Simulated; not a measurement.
Input file:

```yaml
crystal:
  lattice:
    - [1.4931084521, 1.0282980754, 8.5294001193]
    - [-1.4931084521, 1.0282980754, 8.5294001193]
    - [0.0, -1.3882616508, 8.4653405819]
  atoms:
    - { symbol: Al, position: [0.3782659266, 0.3782659266, 0.3617704061] }
    - { symbol: Al, position: [0.6217340734, 0.6217340734, 0.6382295939] }
    - { symbol: Ag, position: [0.8751247188, 0.8751247188, 0.8772620359] }
    - { symbol: Ag, position: [0.1248752812, 0.1248752812, 0.1227379641] }
basis:
  ecutwfc: 420
kpoints:
  mp_grid: { grid: [18, 18, 18] }
hamiltonian:
  xc: pbe
scf:
  occupations: { method: gaussian, width: 0.1 }
output:
  forces: true
  stress: true
  eigenvalues: true
```

It can be run as
```bash
dft run input.yaml --threads 1 --pin off --backend cpu --events-out ev --progress --plain --runs-dir out  # memory cap (--max-ram) not shown
```

Level of theory: DFT PBE, scalar-relativistic, plane waves, PAW.

Abridged output (final results; tables in files aren't shown):

```
the search or the solves at the SCF's close seem to have found levels that the self-consistency loop had missed (the run counts 2). By its estimate they hold under 1e-12 electrons; where the run keeps them, the occupations were computed again with them
SCF 1 converged in 7 iterations: F = -16255.835481 eV  dr2 = 1.20e-8
  Residual-converged pass: ⟨swp⟩=3.0  Hψ=90572  notcnv=0  max |occ|·‖R‖ = 6.6e-6 eV (tolerance 6.7e-6 eV) dr2=1.13e-8  dr2_onsite=1.24e-9  max |Δocc| = 8.6e-9
SCF converged after 7 iterations
Free energy (F): -16255.835481 eV
Harris-Foulkes:  -16255.835481 eV  (|F-HF|=5.80e-9)
Internal energy: -16255.829024 eV  (E = F + TS)
E sigma→0 (E₀):  -16255.832253 eV
Entropy (-TS):   -0.006457 eV (-1.614 meV/atom)
Fermi energy:    14.462598 eV
--- Per-component energies (eV) ---
  E_band       = -548.776531
  E_kinetic    = 1105.603678
  E_local      = -9361.608056  (includes V_loc(G=0)·N_el)
  E_nonlocal   = 178.909290
  E_hartree    = 4444.057073
  E_xc         = -452.823974
  E_vxc        = -532.656228  (∫ρ·V_xc dr)
  E_paw        = -8736.999452  (= ΣΔE_a)
  E_vpaw       = -827.133603  (= ΣTr[D̂ρ^β])
  E_aug_tail   = 0.000615  (compensation charges beyond the density's cutoff)
  E_ewald      = -3432.968198
  E_smearing   = -0.006457  (= −TS)
--- Forces (eV/Å), atoms counted from 1 ---
  atom   1  Al     0.00000000    -0.25545140     1.04884406
  atom   2  Al     0.00000000     0.25545140    -1.04884406
  atom   3  Ag     0.00000000    -0.20363474     1.11581011
  atom   4  Ag     0.00000000     0.20363474    -1.11581011
--- Stress (GPa, compression-positive) ---
        8.197539       0.000000       0.000000
        0.000000      15.351789      -4.843066
        0.000000      -4.843066      19.493468
  P = ⅓ Tr σ = 14.3476 GPa (143.476 kbar)
--- Band table (eV; the first three rows and the last of 1550) ---
  k-point 0: bands = ["-78.2636", "-78.2435", "-41.8624", "-41.7081", "-41.6486", "-41.6380", "-41.6197", "-41.6178", "3.4282", "6.1981", "6.7595", "7.5269", "8.6908", "8.7555", "8.8712", "9.2684", "9.3071", "9.9136", "9.9846", "10.3534", "10.5744", "12.2773", "15.1539", "23.4042", "24.0406", "24.2587", "24.5333"]
  k-point 1: bands = ["-78.2630", "-78.2432", "-41.8611", "-41.7100", "-41.6514", "-41.6399", "-41.6222", "-41.6205", "3.5069", "6.2472", "6.8695", "7.5714", "8.7412", "8.7978", "8.8825", "9.2312", "9.2822", "9.8850", "9.9547", "10.3676", "10.4000", "12.5197", "15.2346", "23.0284", "23.3922", "24.0486", "24.8661"]
  k-point 2: bands = ["-78.2613", "-78.2424", "-41.8574", "-41.7160", "-41.6588", "-41.6450", "-41.6346", "-41.6231", "3.7415", "6.3997", "7.1762", "7.6957", "8.8818", "8.8893", "8.9200", "9.1188", "9.2391", "9.8232", "9.8387", "10.1316", "10.3973", "13.0414", "15.4839", "22.0422", "22.4363", "23.3326", "24.1384"]
  k-point 1549: bands = ["-78.2636", "-78.2435", "-41.8623", "-41.7081", "-41.6486", "-41.6380", "-41.6197", "-41.6178", "3.5330", "5.3886", "7.2886", "8.1322", "8.6907", "8.7555", "9.1703", "9.3058", "9.8245", "9.9134", "9.9220", "10.0655", "10.3538", "10.5747", "17.5329", "20.1008", "24.0258", "24.2147", "24.8996"]
```

The calculation finished and met its thresholds.

Timing: the PBE single point behind this (4 atoms in its input) took 3.1 min of wall time on one thread (processor not recorded). The program was a development build.
